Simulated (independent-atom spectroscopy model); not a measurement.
**X-ray reflectivity of GaAs / InSb / MoSe₂ / InP**

Calculated: specular X-ray reflectivity by Parratt recursion with Névot-Croce roughness and Henke factors; no beam divergence or background; θ is the grazing angle of incidence, not 2θ. Photon energy 8047.8 eV; layers from the top.

```tsv
layer	density (g/cm³)	thickness (nm)	roughness of its top (nm)
GaAs	5.27	2.65	0.51
InSb	5.03	2.65	0.74
MoSe₂	5.9	2.68	0.44
InP	4.81	substrate	0.89
```

```
θ (°)  log₁₀ R
  0.1    -0.02
 0.15    -0.03
  0.2    -0.04
 0.25    -0.07
  0.3    -0.26
 0.35    -0.81
  0.4    -1.23
 0.45    -1.63
  0.5    -2.00
 0.55    -2.30
  0.6    -2.46
 0.65    -2.52
  0.7    -2.55
 0.75    -2.59
  0.8    -2.67
 0.85    -2.78
  0.9    -2.92
 0.95    -3.10
    1    -3.30
 1.05    -3.53
  1.1    -3.77
 1.15    -3.99
  1.2    -4.15
 1.25    -4.22
  1.3    -4.25
 1.35    -4.27
  1.4    -4.29
 1.45    -4.33
  1.5    -4.38
 1.55    -4.45
  1.6    -4.52
 1.65    -4.60
  1.7    -4.69
 1.75    -4.79
  1.8    -4.91
 1.85    -5.04
  1.9    -5.19
 1.95    -5.35
    2    -5.51
 2.05    -5.65
  2.1    -5.74
 2.15    -5.78
  2.2    -5.80
 2.25    -5.80
  2.3    -5.81
 2.35    -5.83
  2.4    -5.88
 2.45    -5.95
  2.5    -6.03
 2.55    -6.15
```

The reflectivity stays below one half from 0.35° on. Away from its ends the grid shows no minima deeper than 0.02 in log₁₀ R, and log₁₀ R is -6.1 at 2.55°.
